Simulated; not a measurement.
Mn4N: computed property card

Mn$_{4}$N:
```xyz
5
Lattice="3.6857 0.0000 0.0000 0.0000 3.6857 0.0000 0.0000 0.0000 3.6857" Properties=species:S:1:pos:R:3 pbc="T T T"
Mn     0.0000     0.0000     0.0000
Mn     1.8428     1.8428     0.0000
Mn     0.0000     1.8428     1.8428
Mn     1.8428     0.0000     1.8428
N      1.8428     1.8428     1.8428
```
The run is spin-polarised; directions of the spins, atom by atom: ↑ ↓ ↓ ↓ 0.

Space group Pm-3m (No. 221); conventional cell a = b = c = 3.6857 Å, α = β = γ = 90.00°.

Method: PBEsol in a plane-wave PAW code. The cell and atoms are relaxed at this level. Other levels are named where they apply.

**Cell and energy**

| Property | Value |
|---|---|
| Volume per atom | 10.01 Å³ |
| Density | 7.75 g/cm³ |
| Formation energy from the elements (no fitted shifts) | -0.20 eV/atom |

**Electronic structure**

| Item | Value |
|---|---|
| Electronic character | metallic (no gap) |
| Density of states at the Fermi level | 1.1 states/eV per atom (mean over ±0.08 eV) |

**Magnetism**

| Quantity | Result |
|---|---|
| Magnetic order | ferrimagnetic |
| Net moment | 0.31 μB per atom |

**Mechanics**

| Item | Result |
|---|---|
| Mechanical stability | stable (all eigenvalues of C positive) |
| Hill bulk and shear moduli | 258 and 167 GPa |
| Young's modulus | 412 GPa |
| Poisson's ratio | 0.23 |
| Debye temperature from the elastic constants | 711 K |

The workflow started from a Materials Project entry (that database holds measured and hypothetical structures alike); the Crystallography Open Database copy checked does not list it. Whether it is the stable phase at ambient conditions was not checked. Symmetry was held in the PBEsol relaxation; whether a distortion lowers the energy is not shown. Spin order of the final state: ferrimagnetic, chosen from 5 collinear starts compared on coarse meshes (ties went to the first, and starts can fall back to one state), not a proven ground state. The volume lies well below the measured one of Mn$_{4}$N: another minimum, or an error of the functional. No Hubbard U is applied. As this level gives no gap, shear constants depend on the k-mesh and smearing (Fermi–Dirac, 0.1 eV here). On the denser mesh and wider smearing of the elastic run this cell carries a stress of 0.4 GPa. The references are the lowest solids computed at this level, not always the standard phases (solids in place of the gases).

Potentials: the earlier of the program's two PAW sets. The files were generated under PBE; for other functionals the program regenerates the frozen cores, and for LDA and PBEsol the local potential too.
